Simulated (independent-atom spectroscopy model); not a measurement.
## X-ray reflectivity of W / GaN

Calculated: specular X-ray reflectivity by Parratt recursion with Névot-Croce roughness and Henke factors; no beam divergence or background; θ is the grazing angle of incidence, not 2θ. Photon energy 8047.8 eV; layers from the top.

```
layer  density (g/cm³)  thickness (nm)  roughness of its top (nm)
    W            16.82            5.68                       0.89
  GaN             6.15       substrate                       0.91
```

(θ (°), log₁₀ R): (0.100, -0.02), (0.150, -0.03), (0.200, -0.03), (0.250, -0.05), (0.300, -0.06), (0.350, -0.12), (0.400, -0.21), (0.450, -0.31), (0.500, -0.43), (0.550, -0.60), (0.600, -0.80), (0.650, -1.04), (0.700, -1.32), (0.750, -1.65), (0.800, -2.05), (0.850, -2.51), (0.900, -3.04), (0.950, -3.34), (1.000, -3.23), (1.050, -3.10), (1.100, -3.06), (1.150, -3.08), (1.200, -3.16), (1.250, -3.28), (1.300, -3.44), (1.350, -3.64), (1.400, -3.88), (1.450, -4.17), (1.500, -4.51), (1.550, -4.91), (1.600, -5.35), (1.650, -5.63), (1.700, -5.61), (1.750, -5.53), (1.800, -5.49), (1.850, -5.52), (1.900, -5.59), (1.950, -5.71), (2.000, -5.87), (2.050, -6.06), (2.100, -6.29), (2.150, -6.56), (2.200, -6.87), (2.250, -7.23), (2.300, -7.63), (2.350, -8.05), (2.400, -8.33), (2.450, -8.40), (2.500, -8.39), (2.550, -8.42), (2.600, -8.49), (2.650, -8.60), (2.700, -8.76), (2.750, -8.95)

The reflectivity stays below one half from 0.45° on. Away from its ends the grid shows 2 minima deeper than 0.02 in log₁₀ R, and log₁₀ R is -9.0 at 2.75°.
